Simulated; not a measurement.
ZrRu:
```cif
data_RuZr
_chemical_formula_sum 'Ru1 Zr1'
_space_group_name_H-M_alt 'Pm-3m'
_space_group_IT_number 221
_space_group_name_Hall '-P 4 2 3'
_cell_length_a 3.27000
_cell_length_b 3.27000
_cell_length_c 3.27000
_cell_angle_alpha 90.000
_cell_angle_beta 90.000
_cell_angle_gamma 90.000
loop_
_atom_site_label
_atom_site_type_symbol
_atom_site_symmetry_multiplicity
_atom_site_Wyckoff_symbol
_atom_site_fract_x
_atom_site_fract_y
_atom_site_fract_z
_atom_site_occupancy
Ru1 Ru 1 a 0.00000 0.00000 0.00000 1
Zr1 Zr 1 b 0.50000 0.50000 0.50000 1
```

Relaxed with PBE.

Problem. Which orbitals make up the states near the Fermi level in PBE in a plane-wave PAW code?

Solution. Within 0.5 eV of the Fermi level: Ru 4d 48 %, Zr 4d 39 %. Projections are on Löwdin-orthogonalised atomic valence shells; empty p or d shells of many metals are not among them.

Problem. Tabulate the density of states.

Solution. States/eV per cell of 2 atoms, in 0.25 eV bins, energy from the Fermi level.

```tsv
E (eV)	total	Ru 4d	Zr 4d	Ru 5s
-6.85	0.00	0.00	0.00	0.00
-6.60	0.03	0.00	0.00	0.01
-6.35	0.08	0.00	0.00	0.03
-6.10	0.12	0.00	0.00	0.05
-5.85	0.15	0.00	0.00	0.06
-5.60	0.18	0.00	0.00	0.07
-5.35	0.23	0.01	0.01	0.09
-5.10	0.28	0.01	0.01	0.10
-4.85	0.42	0.05	0.06	0.13
-4.60	1.24	0.41	0.35	0.23
-4.35	2.18	0.93	0.62	0.29
-4.10	2.56	1.25	0.73	0.27
-3.85	3.32	1.82	0.94	0.24
-3.60	3.45	2.07	0.95	0.16
-3.35	2.56	1.54	0.74	0.07
-3.10	2.28	1.56	0.59	0.05
-2.85	5.08	3.68	1.27	0.05
-2.60	3.55	2.61	0.83	0.05
-2.35	2.73	1.99	0.63	0.04
-2.10	3.26	2.45	0.56	0.13
-1.85	4.62	3.47	0.77	0.18
-1.60	2.73	1.81	0.59	0.12
-1.35	2.78	1.85	0.57	0.10
-1.10	1.68	0.93	0.45	0.07
-0.85	0.82	0.32	0.28	0.05
-0.60	0.66	0.26	0.24	0.04
-0.35	0.58	0.23	0.22	0.03
-0.10	0.52	0.19	0.23	0.02
0.15	0.76	0.39	0.29	0.02
0.40	1.31	0.72	0.50	0.04
0.65	2.51	1.24	1.04	0.10
0.90	2.97	1.13	1.51	0.08
1.15	3.04	0.96	1.79	0.04
1.40	3.12	0.86	2.00	0.06
1.65	2.88	0.72	1.86	0.09
1.90	3.35	0.78	2.20	0.14
2.15	2.59	0.47	1.71	0.20
2.40	1.59	0.24	1.22	0.06
2.65	1.13	0.17	0.87	0.04
2.90	0.91	0.14	0.68	0.03
3.15	0.85	0.13	0.62	0.03
3.40	0.96	0.14	0.71	0.03
3.65	1.40	0.20	1.08	0.03
3.90	2.22	0.34	1.74	0.03
4.15	2.35	0.39	1.82	0.04
4.40	2.05	0.34	1.57	0.03
4.65	1.47	0.23	1.10	0.03
```

The workflow started from an entry of the Crystallography Open Database (COD). Whether it is the stable phase at ambient conditions was not checked. Symmetry was held in the PBE relaxation; its stability against distortions is not shown here. No spin polarisation was allowed. Scalar-relativistic: spin–orbit coupling is off unless named, which matters more the heavier the elements.

Potentials: the later of the program's two PAW sets.
